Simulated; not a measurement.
An ordered 4-atom cell of Cd2TeS on the zincblende lattice (P-4m2), relaxed with r2SCAN: 11 runs, each a construction of maximally localised Wannier functions. The symmetry is P-4m2 (No. 115, tetragonal); conventional cell a = 4.408 Å, c = 6.182 Å, 30.03 Å³ an atom. S has 4 Cd at 2.59 Å; Cd has 2 S at 2.59 Å and 2 Te at 2.80 Å; Te has 4 Cd at 2.80 Å. These are computed values for a spin-unpolarised cell that may be hypothetical; none is a measurement.

```xyz
4
Lattice="4.4080 0.0000 0.0000 0.0000 4.4080 0.0000 0.0000 0.0000 6.1822" Properties=species:S:1:pos:R:3 pbc="T T T"
S     0.0000    0.0000    0.0000
Cd    0.0000    2.2040    4.8223
Te    2.2040    2.2040    3.0911
Cd    2.2040    0.0000    1.3600
```

Windows count from the top of the filled bands; a dash means that no such window was set (without an outer window there is no disentanglement). Rows marked drawn have settings drawn at random (some not listed).

```
functional  SCF mesh                       trial orbitals  functions   mesh  window (eV)  frozen (eV)  settings  Ω total (Å²)  Ω invariant (Å²)  largest spread (Å²)  least projectability  interpolation miss of the model's filled bands (eV, to the nearest computed level)
       PBE     4×4×4                 S s, S p, Te s, Te p          8  4×4×2            –            –    chosen         18.06             17.13                 2.54                  0.74                                                                               0.340
       PBE     4×4×4                 S s, S p, Te s, Te p          8  6×6×4            –            –    chosen         19.90             19.13                 2.82                  0.74                                                                               0.116
       PBE     4×4×4                                 Cd d         10  4×4×4            –            –    chosen          9.62              9.51                 1.32                  0.75                                                                               0.014
    r2SCAN     4×4×4                 S s, S p, Te s, Te p          8  4×4×4            –            –    chosen         18.53             17.70                 2.63                  0.74                                                                               0.170
    r2SCAN     4×4×4                                 Cd d         10  4×4×4            –            –    chosen          9.62              9.50                 1.35                  0.74                                                                               0.014
     HSE06     4×4×4                 S s, S p, Te s, Te p          8  4×4×4            –            –    chosen         18.33             17.55                 2.64                  0.67                                                                                   –
     HSE06     4×4×4                      Cd d, S p, Te p         16  4×4×4            –            –    chosen         22.64             21.52                 2.97                  0.68                                                                                   –
       PBE     4×4×4  S s, S p, Te s, Te p (plain search)          8  4×4×4            –            –     drawn         21.98             18.13                 3.78                  0.74                                                                               0.200
```

Question: Estimate from these rows what the further settings give.

| functional | SCF mesh | trial orbitals | functions | mesh | window (eV) | frozen (eV) | settings |
| --- | --- | --- | --- | --- | --- | --- | --- |
| PBE | 4×4×4 | S p, Te p | 6 | 4×4×4 | – | – | chosen |
| PBE | 4×4×4 | S s, S p, Te s, Te p | 8 | 4×4×4 | – | – | chosen |
| PBE | 4×4×4 | Cd d, S p, Te p | 16 | 4×4×4 | – | – | chosen |

Answer:
```json
{"functional": "PBE", "SCF mesh": "4×4×4", "trial orbitals": "S p, Te p", "functions": "6", "mesh": "4×4×4", "window (eV)": "–", "frozen (eV)": "–", "settings": "chosen", "Ω total (Å²)": "18.60", "Ω invariant (Å²)": "18.06", "largest spread (Å²)": "3.53", "least projectability": "0.74", "interpolation miss of the model's filled bands (eV, to the nearest computed level)": "0.196"}
{"functional": "PBE", "SCF mesh": "4×4×4", "trial orbitals": "S s, S p, Te s, Te p", "functions": "8", "mesh": "4×4×4", "window (eV)": "–", "frozen (eV)": "–", "settings": "chosen", "Ω total (Å²)": "18.96", "Ω invariant (Å²)": "18.13", "largest spread (Å²)": "2.67", "least projectability": "0.74", "interpolation miss of the model's filled bands (eV, to the nearest computed level)": "0.203"}
{"functional": "PBE", "SCF mesh": "4×4×4", "trial orbitals": "Cd d, S p, Te p", "functions": "16", "mesh": "4×4×4", "window (eV)": "–", "frozen (eV)": "–", "settings": "chosen", "Ω total (Å²)": "23.16", "Ω invariant (Å²)": "22.04", "largest spread (Å²)": "3.12", "least projectability": "0.75", "interpolation miss of the model's filled bands (eV, to the nearest computed level)": "0.198"}
```

For S s, S p, Te s, Te p with PBE the spread goes 18.06 Å² (4×4×2), 18.96 Å² (4×4×4), 19.90 Å² (6×6×4).

No spin-orbit coupling is included; it can move band edges with weight on the heavy atoms by tenths of an eV.

Time and hardware: 11 timed runs behind this (inputs of 4 atoms) took 13 s to 5 min of wall time each (median 15 s), on 4 threads of Arm Neoverse N1. Launch command: `dft run input.yaml --threads 4 --pin off --max-ram 3686MiB --backend cpu --events-out ev --progress --plain --runs-dir out`. The hosts were shared, so the times are rough. The program was a development build.
